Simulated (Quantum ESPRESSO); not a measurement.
Kohn-Sham bands of K$_{3}$Sb (Fm-3m)

```xyz
4
Lattice="0.0000 4.2276 4.2276 4.2276 0.0000 4.2276 4.2276 4.2276 0.0000" Properties=species:S:1:pos:R:3 pbc="T T T"
K      4.2276     4.2276     4.2276
K     -2.1138    -2.1138    -2.1138
K      2.1138     2.1138     2.1138
Sb     0.0000     0.0000     0.0000
```

Materials Project entry mp-10159; symmetrised, unrelaxed at this level. COD (Crystallography Open Database) has the formula in 2 space groups, this one among them (matched by group alone). Level: PBEsol, no spin polarisation, no spin-orbit coupling; pw.x of Quantum ESPRESSO at 64 Ry with PseudoDojo potentials, 6×6×6 k-points, Wannier90. Density: 6×6×6 mesh, Gaussian smearing 0.01 Ry. Spin-orbit coupling is left out although heavy elements are present.

Energies are relative to the valence-band maximum; weights are on the orthonormalised atomic waves of the pseudopotential files, averaged over the group. 42 electrons a cell are treated as valence.

**Question.** Into which isolated groups do the bands fall, where do they lie and what are they made of?

**Answer.** 
```csv
bands,from (eV),to (eV),filling,weight on atomic waves
1,-31.32,-31.31,filled,K 3s 97 %
2–3,-30.32,-30.31,filled,K 3s 98 %
4–8,-26.86,-26.85,filled,Sb 4d 100 %
9–11,-14.91,-14.88,filled,K 3p 99 %
12–17,-13.99,-13.84,filled,K 3p 99 %
18,-7.25,-7.02,filled,"Sb 5s 86 %, K 4s 12 %"
19–21,-1.24,0.00,filled,"Sb 5p 77 %, K 4s 17 %"
```

The Kohn-Sham gap over both meshes and the path is 0.73 eV.
